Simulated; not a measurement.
SrCu2As2:
```
SrCu2As2
1.0
   -2.10066     2.10066     5.50611
    2.10066    -2.10066     5.50611
    2.10066     2.10066    -5.50611
Sr Cu As
1 2 2
Direct
  0.00000   0.00000   0.00000
  0.25000   0.75000   0.50000
  0.75000   0.25000   0.50000
  0.62921   0.62921   0.00000
  0.37079   0.37079   0.00000
```

Relaxed with PBE. Special points in fractions of this cell's reciprocal vectors: Γ (0.000, 0.000, 0.000); X (0.000, 0.000, 0.500); P (0.250, 0.250, 0.250); N (0.000, 0.500, 0.000); M (0.500, 0.500, -0.500); S (0.286, 0.714, -0.286); S0 (-0.286, 0.286, 0.286); R (-0.073, 0.073, 0.500); G (0.500, 0.500, -0.073).

Task: List the band energies nearest the Fermi level at these points for plane-wave PAW PBE with spin–orbit coupling.

Result: In eV from the Fermi level; about four levels below and three above (degenerate sets whole), none deeper than 8.9 eV; points with the same levels are listed once.

```tsv
k	below	above
Γ	-2.00 -2.00 -0.04 -0.04	0.09 0.09 0.61 0.61
X	-2.03 -2.03 -0.54 -0.54	2.58 2.58 3.18 3.18
P	-2.03 -2.03 -0.79 -0.79	3.86 3.86 3.92 3.92
N	-0.81 -0.81 -0.03 -0.03	0.08 0.08 1.99 1.99
M	-1.08 -1.08 -1.03 -1.03	0.35 0.35 0.77 0.77
S	-1.42 -1.42 -1.21 -1.21	0.36 0.36 1.03 1.03
R	-1.98 -1.98 -0.47 -0.47	2.72 2.72 3.15 3.15
```

Space group I4/mmm. The workflow started from a Materials Project entry (that database holds measured and hypothetical structures alike); the Crystallography Open Database copy checked does not list it. Its standing as an ambient phase is unchecked. The cell was relaxed with PBE under the symmetry of its start; of distortions, only those at the zone centre were tested, and some modes there are weakly imaginary. The run is not spin-polarised.

Potentials: the later of the program's two PAW sets.
